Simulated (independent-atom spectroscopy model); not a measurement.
# X-ray reflectivity of ZnO / Nb₂O₅ / GaN

Calculated: specular X-ray reflectivity by Parratt recursion with Névot-Croce roughness and Henke factors; no beam divergence or background; θ is the grazing angle of incidence, not 2θ. Photon energy 8047.8 eV; layers from the top.

```tsv
layer	density (g/cm³)	thickness (nm)	roughness of its top (nm)
ZnO	5.07	10.3	0.52
Nb₂O₅	4.16	5.03	0.95
GaN	6.15	substrate	0.93
```

(θ (°), log₁₀ R): (0.100, -0.01), (0.150, -0.01), (0.200, -0.02), (0.250, -0.03), (0.300, -0.07), (0.350, -0.92), (0.400, -0.92), (0.450, -1.40), (0.500, -2.29), (0.550, -2.49), (0.600, -2.15), (0.650, -2.18), (0.700, -2.44), (0.750, -2.86), (0.800, -3.15), (0.850, -3.09), (0.900, -3.09), (0.950, -3.24), (1.000, -3.51), (1.050, -3.67), (1.100, -3.63), (1.150, -3.62), (1.200, -3.72), (1.250, -3.95), (1.300, -4.22), (1.350, -4.31), (1.400, -4.26), (1.450, -4.26), (1.500, -4.36), (1.550, -4.53), (1.600, -4.70), (1.650, -4.78), (1.700, -4.82), (1.750, -4.89), (1.800, -5.00), (1.850, -5.12), (1.900, -5.22), (1.950, -5.28), (2.000, -5.35), (2.050, -5.44)

The reflectivity stays below one half from 0.35° on. Away from its ends the grid shows 4 minima deeper than 0.02 in log₁₀ R, and log₁₀ R is -5.4 at 2.05°.
